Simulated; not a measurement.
The relaxed structure here is a generated cell of Si: the first start was made by placing the elements on the sites of a structure type, and the end was not matched to a known phase here, so it may be hypothetical. Known forms of Si include space group No. 227.

One stationary structure of Si. Space group Pm-3m (No. 221), simple cubic type. All values below come from r2SCAN (plane waves to 500 eV, PAW, scalar-relativistic).

```cif
data_Si
_chemical_formula_sum 'Si1'
_space_group_name_H-M_alt 'Pm-3m'
_space_group_IT_number 221
_space_group_name_Hall '-P 4 2 3'
_cell_length_a 2.52749
_cell_length_b 2.52749
_cell_length_c 2.52749
_cell_angle_alpha 90.000
_cell_angle_beta 90.000
_cell_angle_gamma 90.000
loop_
_atom_site_label
_atom_site_type_symbol
_atom_site_symmetry_multiplicity
_atom_site_Wyckoff_symbol
_atom_site_fract_x
_atom_site_fract_y
_atom_site_fract_z
_atom_site_occupancy
Si1 Si 1 a 0.00000 0.00000 0.00000 1
```

```yaml
volume_per_atom: 16.15 Å³
density: 2.89 g/cm³
band_gap: no gap (metallic)
Density of states at the Fermi level: about 0.50 states/eV/atom (0.05 eV Fermi–Dirac broadening, 18×18×18 k-mesh)
shortest_distances: Si–Si 2.53 Å
k-mesh: 18×18×18
```

No spin polarisation in the result.

The run could not lose the symmetry of its start, so the end can be a saddle point.
